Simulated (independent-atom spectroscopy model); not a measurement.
X-ray reflectivity of La₂O₃ / W / Al₂O₃

Calculated: specular X-ray reflectivity by Parratt recursion with Névot-Croce roughness and Henke factors; no beam divergence or background; θ is the grazing angle of incidence, not 2θ. Photon energy 10000 eV; layers from the top.

```
layer  density (g/cm³)  thickness (nm)  roughness of its top (nm)
La₂O₃             6.25            1.87                       0.62
    W               17            2.08                       0.18
Al₂O₃             3.95       substrate                       0.69
```

(θ (°), log₁₀ R): (0.100, -0.02), (0.150, -0.04), (0.200, -0.06), (0.250, -0.28), (0.300, -0.50), (0.350, -0.69), (0.400, -0.88), (0.450, -1.06), (0.500, -1.25), (0.550, -1.44), (0.600, -1.64), (0.650, -1.84), (0.700, -2.05), (0.750, -2.25), (0.800, -2.46), (0.850, -2.65), (0.900, -2.82), (0.950, -2.96), (1.000, -3.09), (1.050, -3.19), (1.100, -3.28), (1.150, -3.36), (1.200, -3.45), (1.250, -3.54), (1.300, -3.64), (1.350, -3.74), (1.400, -3.84), (1.450, -3.94), (1.500, -4.04), (1.550, -4.13), (1.600, -4.21), (1.650, -4.28), (1.700, -4.34), (1.750, -4.39), (1.800, -4.44), (1.850, -4.48), (1.900, -4.53), (1.950, -4.58), (2.000, -4.62), (2.050, -4.67), (2.100, -4.72), (2.150, -4.78), (2.200, -4.83), (2.250, -4.88), (2.300, -4.94), (2.350, -4.99), (2.400, -5.04), (2.450, -5.09), (2.500, -5.15), (2.550, -5.19), (2.600, -5.24), (2.650, -5.29), (2.700, -5.34), (2.750, -5.38), (2.800, -5.43), (2.850, -5.47), (2.900, -5.51), (2.950, -5.55), (3.000, -5.60), (3.050, -5.64)

The reflectivity stays below one half from 0.3° on. Away from its ends the grid shows no minima deeper than 0.02 in log₁₀ R, and log₁₀ R is -5.6 at 3.05°.
